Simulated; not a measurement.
Input file for the program:

Input:
```yaml
crystal:
  lattice:
    - [-2.534887478, 2.5350955425, 1.3919352261]
    - [2.534887478, -2.5350955425, 1.3919352261]
    - [2.534887478, 2.5350955425, -1.3919352261]
  atoms:
    - { symbol: Ge, position: [0.6251072582, 0.8751072582, 0.75] }
    - { symbol: Ge, position: [0.3748927418, 0.1248927418, 0.25] }
kpoints:
  mp_grid: { grid: [17, 17, 17] }
  band_path:
    path:
      - [[0.0, 0.0, 0.0], [0.5, -0.5, 0.5], [0.4999589649, -0.4999589649, 0.5000410351]]  # Γ-X-F_0
      - [[-0.4999589649, 0.4999589649, 0.4999589649], [0.0, 0.0, 0.0], [0.3253684176, 0.3253684176, -0.3253684176]]  # Σ_0-Γ-Λ_0
      - [[0.6746315824, -0.3253684176, 0.3253684176], [0.5, -0.5, 0.5]]  # G_0-X
      - [[0.0, 0.0, 0.0], [0.0, 0.5, 0.0], [0.25, 0.25, 0.25], [0.5, 0.0, 0.0], [0.0, 0.0, 0.0], [0.0, 0.0, 0.5], [0.25, 0.25, 0.25]]  # Γ-R-W-S-Γ-T-W
    npoints: 10
basis: { xc_grid: 2 }
hamiltonian:
  xc: lda
  pseudopotentials: { kind: paw }
scf:
  n_extra_bands: 8
  convergence: { dr2_threshold: 0.0000000001 }
  occupations: { method: gaussian, width: 0.05 }
checkpoint: { write: metal.run }
output:
  forces: true
  stress: true
  eigenvalues: true
  cutoff_correction: 700 eV
  dos:
    e_range: [-15.0, 12.0]
    de: 0.05
    nscf_kmesh: { grid: [25, 25, 25] }
    projected: { site_lists: { cell: [Ge] } }
```

Output (shortened):

```
Pseudopotential: Ge, paw, valence charge 14
Functional definition: SPW92
Crystal: 2 atoms, lattice volume = 35.779 Å³
Basis set: ecut = 420 eV, 721 PW (Γ), exchange–correlation on 54×54×54 points (8 copies of the dense FFT grid, shifted against one another)
Bands: 22, of which v1, the nominal top of the filled ones, is band 14 counted from 1 (13 counted from 0)
Symmetry: 8 space group operations
Space group: Imma (ITA 74), of the structure as read, at distance tolerance 3.3e-5 Å
k-points: 729 of 4913
SCF iter   1: F=—  HF=-8431.084636 eV  |F-HF|=—  |Δ(HF+E_count)|=         —  Δρ=5.43e-3  dr2=4.63e-3  ethr=1.77e-3  ⟨swp⟩=5.6  Hψ=74301  notcnv=0  defer=673
preconditioner: auto → Kerker (q_TF=auto, 2.619 Å⁻¹)
SCF iter   2: F=—  HF=-8431.082372 eV  |F-HF|=—  |Δ(HF+E_count)|=   2.26e-3  Δρ=3.00e-3  dr2=1.94e-3  ethr=1.65e-5  ⟨swp⟩=2.2  Hψ=30078  notcnv=0  defer=1108
SCF iter   3: F=—  HF=-8431.081839 eV  |F-HF|=—  |Δ(HF+E_count)|=   5.32e-4  Δρ=9.61e-4  dr2=2.53e-4  ethr=6.93e-6  ⟨swp⟩=1.0  Hψ=14014  notcnv=0  defer=1108
SCF iter   4: F=—  HF=-8431.081730 eV  |F-HF|=—  |Δ(HF+E_count)|=   1.09e-4  Δρ=2.32e-4  dr2=1.28e-5  ethr=9.04e-7  ⟨swp⟩=2.8  Hψ=24703  notcnv=0  defer=1108
SCF iter   5: F=—  HF=-8431.081724 eV  |F-HF|=—  |Δ(HF+E_count)|=   5.53e-6  Δρ=6.28e-5  dr2=5.94e-7  ethr=4.56e-8  ⟨swp⟩=2.0  Hψ=24200  notcnv=0  defer=1108
SCF iter   6: F=—  HF=-8431.081724 eV  |F-HF|=—  |Δ(HF+E_count)|=   7.27e-7  Δρ=1.29e-5  dr2=4.87e-8  ethr=2.12e-9  ⟨swp⟩=2.0  Hψ=24187  notcnv=0  defer=1108
SCF iter   7: F=—  HF=-8431.081724 eV  |F-HF|=—  |Δ(HF+E_count)|=   3.20e-8  Δρ=4.75e-6  dr2=5.08e-9  ethr=1.74e-10  ⟨swp⟩=2.0  Hψ=23123  notcnv=0  defer=1108
SCF iter   8: F=—  HF=-8431.081724 eV  |F-HF|=—  |Δ(HF+E_count)|=  5.71e-10  Δρ=1.34e-6  dr2=3.16e-10  ethr=1.81e-11  ⟨swp⟩=2.0  Hψ=23967  notcnv=0  defer=1108
SCF iter   9: F=-8431.081724 eV  HF=-8431.081724 eV  |F-HF|=1.82e-12  |Δ(HF+E_count)|=  1.62e-10  Δρ=1.09e-7  dr2=2.41e-12  ethr=1.00e-12  ⟨swp⟩=7.9  Hψ=69222  notcnv=0
SCF 1 converged in 9 iterations: F = -8431.081724 eV  dr2 = 2.41e-12
NSCF: frozen V_eff on 114 k-points
NSCF: frozen V_eff on 2197 k-points
SCF converged after 9 iterations
Free energy (F): -8431.081724 eV
Harris-Foulkes:  -8431.081724 eV  (|F-HF|=1.82e-12)
Internal energy: -8431.081223 eV  (E = F + TS)
E sigma→0 (E₀):  -8431.081474 eV
Entropy (-TS):   -0.000500 eV (-0.250 meV/atom)
Estimated correction to a cutoff of 700 eV: -0.003459 eV
Fermi energy:    11.363972 eV
--- Per-component energies (eV) ---
  E_band       = -218.923862
  E_kinetic    = 224.248323
  E_local      = -4243.522476  (includes V_loc(G=0)·N_el)
  E_nonlocal   = 839.364109
  E_hartree    = 1859.529023
  E_xc         = -151.635908
  E_vxc        = -131.726721  (∫ρ·V_xc dr)
  E_paw        = -3878.491423  (= ΣΔE_a)
  E_vpaw       = -626.345726  (= ΣTr[D̂ρ^β])
  E_aug_tail   = 0.000679  (compensation charges beyond the density's cutoff)
  E_ewald      = -3084.390202
  E_core_change = 3.816652  (= ΣΔE_core)
  E_smearing   = -0.000500  (= −TS)
  E_closure    =  0.000000  (closes the sum)
  Σ components = -8431.081724   (vs F -8431.081724, Δ=0.00e0)
  [band-id]    e_kinetic+e_local+e_nonlocal+2·e_hartree+e_vxc+e_vpaw+e_augmentation_tail = -218.923767   (vs E_band -218.923862, Δ=9.51e-5)
--- Forces (eV/Å), atoms counted from 1 ---
  atom   1  Ge     0.00000000     0.00000000    -0.00027132
  atom   2  Ge     0.00000000     0.00000000     0.00027132
  max |Σ_I F_I| component: 0.0 eV/Å
--- Stress (GPa, compression-positive) ---
       -0.000319       0.000000       0.000000
        0.000000      -0.004926       0.000000
        0.000000       0.000000       0.001840
  P = ⅓ Tr σ = -0.0011 GPa (-0.011 kbar)
--- Band table (eV; the first three rows and the last of 729) ---
  k-point 0: bands = ["-13.4637", "-13.4045", "-13.3810", "-13.3695", "-13.2617", "-13.2615", "-13.2540", "-13.2538", "-13.1819", "-13.1086", "-2.2203", "7.4742", "9.0263", "9.0268", "14.7402", "19.2537", "19.2553", "19.5243", "19.7180", "23.2796", "24.1859", "25.1978"]
  k-point 1: bands = ["-13.4617", "-13.4050", "-13.3791", "-13.3709", "-13.2625", "-13.2603", "-13.2533", "-13.2530", "-13.1832", "-13.1108", "-2.1807", "7.0190", "9.0699", "9.3856", "14.9480", "18.6583", "19.0363", "19.6761", "19.7986", "23.5528", "24.1176", "24.9167"]
  k-point 2: bands = ["-13.4556", "-13.4064", "-13.3750", "-13.3732", "-13.2653", "-13.2569", "-13.2515", "-13.2507", "-13.1870", "-13.1171", "-2.0620", "6.1557", "9.2000", "9.9776", "15.5540", "17.7680", "18.4717", "19.5620", "19.8569", "23.9231", "24.2607", "24.4737"]
  k-point 728: bands = ["-13.4132", "-13.4129", "-13.2851", "-13.2783", "-13.2643", "-13.2623", "-13.2581", "-13.2539", "-13.2498", "-13.2486", "2.2796", "2.4392", "5.3294", "5.4918", "17.4276", "17.4357", "22.6114", "22.7786", "26.9773", "26.9871", "27.7060", "28.2400"]
```

Cost: about 120 core-seconds (a rough figure) on shared cores.

Space group I4_1/amd (β-Sn type). This is a known high-pressure phase of the composition, computed here at zero pressure and temperature. The cell was relaxed with LDA under the symmetry of its start; of distortions, only those at the zone centre were tested. Point labels and valley counts follow the cell and symmetry of the run, lower than the named group. Scalar-relativistic: spin–orbit coupling is off unless named, which matters more the heavier the elements.

Potentials: the later of the program's two PAW sets.

The program is a plane-wave DFT code.
